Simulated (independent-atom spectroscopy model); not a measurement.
## Microprobe k-ratios of Sr₂CrN₃

Material: Sr₂CrN₃, density 4.779 g/cm³ (from a cell in the Crystallography Open Database). k-ratios are calculated against notional pure-element standards by Monte Carlo with 8000 tracks; absorption is included, secondary fluorescence is not, and H to Be give no line. Absorption of lines under 1 keV comes from tables that are poor there, so their k-ratios are uncertain by tens of per cent; lines near an edge of the matrix are ill-defined too.

Beam 15 keV at normal incidence, take-off angle 40°.

```
 line  mass share (%)  k-ratio  k / mass fraction  escaping fraction  mean depth (nm)
Sr Lα            65.1    0.584               0.90               0.78              370
Cr Kα            19.3    0.191               0.99               0.95              290
 N Kα            15.6   0.0330               0.21               0.10              410
```

Run: 0.79 s of CPU time on 1 thread of Intel(R) Xeon(R) Processor @ 2.60GHz (shared host), peak memory 0.87 GiB. The time includes the standards where they had not yet been cached.
